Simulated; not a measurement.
**SnCl4 and its competing phases**

All numbers below come from an electronic-structure code, DFT PBE, scalar-relativistic, plane waves, PAW. Settings: cutoff 420 eV, Γ-centred meshes spaced at most about 0.3 Å⁻¹, and about 0.25 Å⁻¹ or finer for metals (2π included), Gaussian smearing. No spin polarisation.

Formation energies are uncorrected and refer to the elements' standard structures at the same level (Cl₂ as a molecule). The references include grey tin.

All energies are static (0 K, no zero-point motion). No dispersion correction is applied, so the spacing and binding between layers, chains or molecules are poorly described (P4/mmm, P2_1/c), and this can change margins and order among such cells.

The competitors are the elements and 2 reference phases of this chemical system (from databases or known types: SnCl2, SnCl4), relaxed at the same level; other known phases may be missing.

The candidate was reached from: ordered vacancies on the cation sites of fluorite.

```
Sn Cl
1.0
     4.48762    0.00000    0.00000
     0.00000    4.48762    0.00000
     0.00000    0.00000    7.47968
Sn Cl
1 4
Direct
  0.00000 0.00000 0.00000
  0.50000 0.00000 0.20776
  0.00000 0.50000 0.79224
  0.50000 0.00000 0.79224
  0.00000 0.50000 0.20776
```

Problem. Is it stable, and against what?

Solution. Not the lowest form: another structure of the same formula lies lower. Its formation energy is -0.500 eV/atom. The lowest competing phase at this composition is this:

| phase | space group | source | share of atoms | ΔE_f (eV/atom) |
| --- | --- | --- | --- | --- |
| SnCl4 | P2_1/c (No. 14) | Materials Project | 1.0000 | -0.986 |

The candidate lies 0.49 eV/atom above this phase. The candidate matches no cell in the subsets of the Crystallography Open Database and the Materials Project at hand. A phase this far over the hull is unlikely to be made. Checks: imaginary modes on a 2×2×1 q mesh (to 211i cm⁻¹). So it is a saddle point, neither stable nor metastable.
